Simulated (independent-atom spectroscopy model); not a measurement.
## Ion backscattering of Nd₂CuTe₄

Material: Nd₂CuTe₄, density 6.809 g/cm³ (from a DFT-relaxed cell). Simulated ion backscattering from a thin film (Rutherford cross sections with L'Ecuyer screening, mean atomic weights, no energy loss or resonances); ideal resolution, and atoms about as light as the ion give no peak.

Conditions: 2.3 MeV ⁴He ions, scattering angle 170°.

```tsv
energy (keV)	assignment	relative intensity	kinematic factor	cross section (b/sr)
1791	Cu	7.8	0.7785	0.827
2031	Te	100.0	0.8829	2.66
2060	Nd	66.5	0.8957	3.54
```

Q: How do the shares of the listed intensity compare with the atomic fractions?

A: Te: 57.4 % of the intensity, 57.1 % of the atoms; Nd: 38.2 % of the intensity, 28.6 % of the atoms; Cu: 4.5 % of the intensity, 14.3 % of the atoms. The Rutherford cross section grows roughly as Z².
